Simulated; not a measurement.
Trial structures of PbF4

PbF4 was placed in 5 structures, taken from a database of computed structures, borrowed from other compounds or built from prototypes, and relaxed with PBEsol and then r2SCAN+rVV10 in a PAW code, symmetry kept. Energies are static, from a final single point; gaps are the least over its mesh and special points. Computed values for non-magnetic cells; some structures come from databases, others from prototypes and may be hypothetical.

```
                         start  ends in  volume (Å³/atom)  energy, r2SCAN+rVV10 (meV/atom)  gap, r2SCAN+rVV10 (eV)     shaken (PBEsol)
           SiF4 type (No. 217)    I-43m             13.57                              113                    0.45       falls 114 meV
          CrGa4 type (No. 229)    Im-3m             12.60                              127                   metal        falls 80 meV
           NbCl4 type (No. 12)     Cmmm             13.19                               38                    2.30          not tested
            MgP4 type (No. 14)     Pmna             14.47                               20                    2.81          not tested
database cell I4/mmm (5 atoms)   I4/mmm             14.11                                0                    2.68  returns (10 atoms)
```
Energies count from the lowest cell; the last column tells what a randomly displaced small cell does when relaxed without symmetry, which tests only the distortions that fit it.

Of the symmetric cells the lowest is the one started from database cell I4/mmm (5 atoms), which ends in I4/mmm (No. 139), 20 meV an atom below the next (MgP4 type (No. 14)). With PBEsol some shaken cells land within 15 meV an atom of the lowest symmetric one. Other structures, not tried here, could lie lower.

The cells shaken are PBEsol's, whose volumes can differ from those tabled by ten per cent. The falls are PBEsol's, in meV an atom on the shaken cell's own mesh; a cell that falls isn't a minimum, and its place in the table may change once it distorts.

The cells in order of energy (the first three):
- database cell I4/mmm (5 atoms): I4/mmm, 14.11 Å³ an atom. Around Pb lie 6 F at 1.97–2.14 Å; around F lie 1 Pb at 1.97 Å; around F lie 2 Pb at 2.14 Å.
- MgP4 type (No. 14): Pmna, 14.47 Å³ an atom. Pb is surrounded by 6 F at 1.97–2.16 Å; F is surrounded by 2 Pb at 2.16 Å; F is surrounded by 1 Pb at 1.97 Å.
- NbCl4 type (No. 12): Cmmm, 13.19 Å³ an atom. Pb is surrounded by 6 F at 1.99–2.17 Å; F is surrounded by 2 Pb at 2.17 Å; F is surrounded by 1 Pb at 1.99 Å.

The lowest symmetric cell:
```
Pb F
1.0
    -2.13815    2.13815    3.85928
     2.13815   -2.13815    3.85928
     2.13815    2.13815   -3.85928
Pb F
1 4
Direct
  0.00000 0.00000 0.00000
  0.74451 0.74451 0.00000
  0.50000 0.00000 0.50000
  0.00000 0.50000 0.50000
  0.25549 0.25549 0.00000
```

No spin-orbit coupling is included; it can move band edges with weight on the heavy atoms by tenths of an eV.

Wall time of the runs with 5 to 10 atoms in the input: r2SCAN+rVV10 single point (5 runs), 5.3 to 40 s each; r2SCAN+rVV10 relaxation (5 runs), 14 s to 2.6 min each; PBEsol relaxation (8 runs), 4.7 s to 15 min each. They ran on 2 to 4 threads of Arm Neoverse V1 or Arm Neoverse V2. Launch command of the longest: `dft run input.yaml --threads 2 --pin off --max-ram 2211MiB --backend cpu --events-out ev --progress --plain --runs-dir out`. The times give a sense of scale, and aren't a controlled comparison. The hosts were shared, and the program was a development build.
